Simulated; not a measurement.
An unnamed-code run. Input:

Unnamed-code input:
```yaml
crystal:
  lattice:
    - [5.5950704513, 0.0, 0.0]
    - [0.0, 5.5950704513, 0.0]
    - [0.0, 0.0, 5.5950704513]
  atoms:
    - { symbol: N, position: [0.0564049882, 0.0564049882, 0.0564049882] }
    - { symbol: N, position: [0.9435950118, 0.9435950118, 0.9435950118] }
    - { symbol: N, position: [0.4435950118, 0.9435950118, 0.5564049882] }
    - { symbol: N, position: [0.5564049882, 0.0564049882, 0.4435950118] }
    - { symbol: N, position: [0.5564049882, 0.4435950118, 0.9435950118] }
    - { symbol: N, position: [0.4435950118, 0.5564049882, 0.0564049882] }
    - { symbol: N, position: [0.9435950118, 0.5564049882, 0.4435950118] }
    - { symbol: N, position: [0.0564049882, 0.4435950118, 0.5564049882] }
kpoints:
  mp_grid: { grid: [5, 5, 5] }
  band_path:
    path:
      - [[0.0, 0.0, 0.0], [0.0, 0.5, 0.0], [0.5, 0.5, 0.0], [0.0, 0.0, 0.0], [0.5, 0.5, 0.5], [0.0, 0.5, 0.0]]  # Γ-X-M-Γ-R-X
      - [[0.5, 0.5, 0.5], [0.5, 0.5, 0.0], [0.5, 0.0, 0.0]]  # R-M-X_1
      - [VBM, CBM]
    npoints: 16
hamiltonian:
  xc: r2scan
  dispersion: d4
  pseudopotentials: { paw: { folder: ./paw }, kind: paw }
scf:
  n_extra_bands: 16
  convergence: { dr2_threshold: 0.0000000001 }
  occupations: { method: fixed }
checkpoint: { write: static.run }
output:
  forces: true
  stress: true
  eigenvalues: true
  cutoff_correction: 700 eV
  dos:
    e_range: [-15.0, 12.0]
    de: 0.05
    nscf_kmesh: { grid: [8, 8, 8] }
    projected: { site_lists: { cell: [N] } }
```

Output (shortened):

```
Pseudopotentials: kind: paw
Pseudopotential: N, paw, valence charge 5
Functional definition: r2SCAN
Crystal: 8 atoms, lattice volume = 175.153 Å³
Basis set: ecut = 500 eV, 4457 PW (Γ), exchange–correlation on 180×180×180 points (64 copies of the dense FFT grid, shifted against one another)
Bands: 36, of which v1, the nominal top of the filled ones, is band 20 counted from 1 (19 counted from 0)
Symmetry: 24 space group operations
Space group: Pa-3 (ITA 205), of the structure as read, at distance tolerance 5.6e-5 Å
k-points: 11 of 125
PAW frozen core: N, regenerated for the run's functional
Initial density: superposition of atomic densities (chi_scale 0.1, normalization cell)
Initial wavefunctions: pseudopotential atomic-orbital guess
Eigensolver: davidson
Functional: x = r2scan, c = r2scan; τ floored in thin density (d = 2e-4 eV/Å³)
SCF iter   1: F=—  HF=-3081.090341 eV  |F-HF|=—  |Δ(HF+E_count)|=         —  Δρ=9.27e-2  dr2=7.51e0  dr2_τ=2.66e0  ethr=3.10e-3  ⟨swp⟩=4.0  Hψ=1472  notcnv=0  defer=91
all-band conjugate gradients solve this SCF's bands
preconditioner: auto → Resta (q_TF=auto, 2.133 Å⁻¹)
SCF iter   2: F=—  HF=-3079.045387 eV  |F-HF|=—  |Δ(HF+E_count)|=    2.04e0  Δρ=4.26e-2  dr2=1.25e0  dr2_τ=5.16e-2  ethr=3.10e-3  ⟨swp⟩=2.0  Hψ=792  notcnv=0  defer=88
SCF iter   3: F=—  HF=-3078.824752 eV  |F-HF|=—  |Δ(HF+E_count)|=   2.21e-1  Δρ=6.23e-3  dr2=2.44e-2  dr2_τ=3.03e-3  ethr=3.10e-3  ⟨swp⟩=3.0  Hψ=613  notcnv=0  defer=91
SCF iter   4: F=—  HF=-3078.832089 eV  |F-HF|=—  |Δ(HF+E_count)|=   7.34e-3  Δρ=4.50e-4  dr2=3.67e-4  dr2_τ=3.63e-5  ethr=6.09e-5  ⟨swp⟩=3.0  Hψ=511  notcnv=0  defer=149
SCF iter   5: F=—  HF=-3078.832837 eV  |F-HF|=—  |Δ(HF+E_count)|=   7.48e-4  Δρ=1.19e-4  dr2=1.58e-5  dr2_τ=4.82e-6  ethr=9.18e-7  ⟨swp⟩=2.0  Hψ=509  notcnv=0  defer=151
SCF iter   6: F=—  HF=-3078.832887 eV  |F-HF|=—  |Δ(HF+E_count)|=   4.92e-5  Δρ=1.42e-5  dr2=2.42e-7  dr2_τ=1.94e-8  ethr=3.96e-8  ⟨swp⟩=2.0  Hψ=484  notcnv=0  defer=88
SCF iter   7: F=—  HF=-3078.832833 eV  |F-HF|=—  |Δ(HF+E_count)|=   5.37e-5  Δρ=1.46e-6  dr2=4.39e-9  dr2_τ=2.57e-10  ethr=6.05e-10  ⟨swp⟩=2.0  Hψ=572  notcnv=0  defer=88
SCF iter   8: F=-3078.832833 eV  HF=-3078.832833 eV  |F-HF|=1.61e-10  |Δ(HF+E_count)|=   2.10e-8  Δρ=2.43e-7  dr2=7.40e-11  dr2_τ=1.05e-11  ethr=1.00e-12  ⟨swp⟩=10.8  Hψ=2579  notcnv=0
SCF 1 converged in 8 iterations: F = -3078.832833 eV  dr2 = 7.40e-11
NSCF: frozen V_eff on 24 k-points
NSCF: frozen V_eff on 24 k-points
NSCF: frozen V_eff on 24 k-points
NSCF: frozen V_eff on 24 k-points
NSCF: frozen V_eff on 14 k-points
NSCF: frozen V_eff on 10 k-points
NSCF: frozen V_eff on 10 k-points
NSCF: frozen V_eff on 3 k-points
NSCF: frozen V_eff on 131 k-points
NSCF: frozen V_eff on 45 k-points
SCF converged after 8 iterations
Free energy (F): -3078.832833 eV
Harris-Foulkes:  -3078.832833 eV  (|F-HF|=1.61e-10)
Internal energy: -3078.832833 eV  (E = F + TS)
E sigma→0 (E₀):  -3078.832833 eV
Estimated correction to a cutoff of 700 eV: -0.030426 eV
Fermi energy:    -6.031508 eV
--- Per-component energies (eV) ---
  E_band       = -449.604350
  E_kinetic    = 985.753842
  E_local      = -2850.206115  (includes V_loc(G=0)·N_el)
  E_nonlocal   = 295.572220
  E_hartree    = 942.320742
  E_xc         = -447.085179
  E_vxc        = -640.533829  (∫ρ·V_xc dr)
  E_paw        = -1039.309583  (= ΣΔE_a)
  E_vpaw       = -169.564549  (= ΣTr[D̂ρ^β])
  E_aug_tail   = 0.000118  (compensation charges beyond the density's cutoff)
  E_vtau       = 44.732754  (kinetic-family band-sum trace: ∫τ·v_τ [+ j·A + Jᵃ·Aᵃ] dr)
  E_ewald      = -965.443351
  E_disp       = -0.199009  (pairwise vdW)
  E_core_change = -0.236519  (= ΣΔE_core)
  E_smearing   =  0.000000  (= −TS)
  E_closure    = 0.000000  (closes the sum)
  Σ components = -3078.832833   (vs F -3078.832833, Δ=0.00e0)
  [band-id]    e_kinetic+e_local+e_nonlocal+2·e_hartree+e_vxc+e_vpaw+e_augmentation_tail+e_vtau = -449.604074   (vs E_band -449.604350, Δ=2.76e-4)
--- Forces (eV/Å), atoms counted from 1 ---
  atom   1  N      0.00173752     0.00173752     0.00173752
  atom   2  N     -0.00173752    -0.00173752    -0.00173752
  atom   3  N     -0.00173752    -0.00173752     0.00173752
  atom   4  N      0.00173752     0.00173752    -0.00173752
  atom   5  N      0.00173752    -0.00173752    -0.00173752
  atom   6  N     -0.00173752     0.00173752     0.00173752
  atom   7  N     -0.00173752     0.00173752    -0.00173752
  atom   8  N      0.00173752    -0.00173752     0.00173752
  max |Σ_I F_I| component: 1.08e-18 eV/Å
--- Stress (GPa, compression-positive) ---
        0.004933       0.000000       0.000000
        0.000000       0.004933       0.000000
        0.000000       0.000000       0.004933
  P = ⅓ Tr σ = 0.0049 GPa (0.049 kbar)
  The stress holds the Pulay correction. Without it, at fixed plane waves, as pw.x and ABINIT print it: P = -0.0665 GPa
  The stress includes an estimate of the error left by incomplete SCF convergence (largest component -0.0001 GPa).
--- Band table (eV; the first three rows and the last of 11) ---
  k-point 0: bands = ["-25.2284", "-25.1667", "-25.1667", "-25.1667", "-9.8188", "-9.8188", "-9.8188", "-9.6473", "-7.6738", "-7.6738", "-7.6738", "-7.4719", "-7.4719", "-7.2909", "-7.2909", "-7.2909", "-6.9314", "-6.0555", "-6.0555", "-6.0555", "2.0923", "2.0923", "2.0923", "3.0246", "3.0246", "3.0246", "3.3364", "3.3364", "6.2801", "9.3169", "9.3169", "9.3169", "10.0172", "10.0172", "10.0172", "10.5371"]
  k-point 1: bands = ["-25.2225", "-25.1726", "-25.1667", "-25.1667", "-9.8150", "-9.8139", "-9.8018", "-9.6631", "-7.6936", "-7.6696", "-7.6636", "-7.4999", "-7.4598", "-7.4141", "-7.3204", "-7.3127", "-6.7337", "-6.0939", "-6.0466", "-6.0461", "2.1710", "2.1786", "2.2230", "2.9844", "2.9944", "3.0563", "3.2431", "3.3086", "6.3644", "8.4078", "9.2003", "9.4196", "9.8455", "10.0994", "10.2697", "10.2981"]
  k-point 2: bands = ["-25.2070", "-25.1880", "-25.1666", "-25.1666", "-9.8079", "-9.8068", "-9.7580", "-9.7050", "-7.7207", "-7.7006", "-7.6273", "-7.5647", "-7.4606", "-7.4223", "-7.3931", "-7.3657", "-6.4446", "-6.2204", "-6.0320", "-6.0315", "2.3310", "2.3428", "2.5609", "2.8980", "2.9122", "2.9586", "3.1374", "3.2338", "6.7083", "7.4060", "9.1379", "9.3903", "9.6844", "10.0198", "10.0848", "10.1102"]
  k-point 10: bands = ["-25.1862", "-25.1803", "-25.1803", "-25.1803", "-9.8096", "-9.8096", "-9.8048", "-9.7936", "-7.7077", "-7.6613", "-7.6583", "-7.6583", "-7.3283", "-7.3283", "-7.2930", "-7.2930", "-6.2900", "-6.2252", "-6.2252", "-6.2160", "2.6944", "2.7792", "2.7792", "2.7914", "2.9283", "2.9283", "2.9980", "2.9980", "7.4838", "7.8848", "7.8848", "8.0337", "9.1158", "9.2836", "9.2836", "9.6273"]
  band table: 36 of 36 bands, residual norms ≤ 1.0e-3 eV
```

Cost: about 80 core-seconds (a rough figure) on shared cores.

Symmetry was held in the r²SCAN+D4 relaxation. The substance is a gas or liquid at ambient conditions; this is its low-temperature solid.

Potentials: the earlier of the program's two PAW sets. The files were generated under PBE; for other functionals the program regenerates the frozen cores, and for LDA and PBEsol the local potential too.

The unnamed code is a plane-wave DFT program.
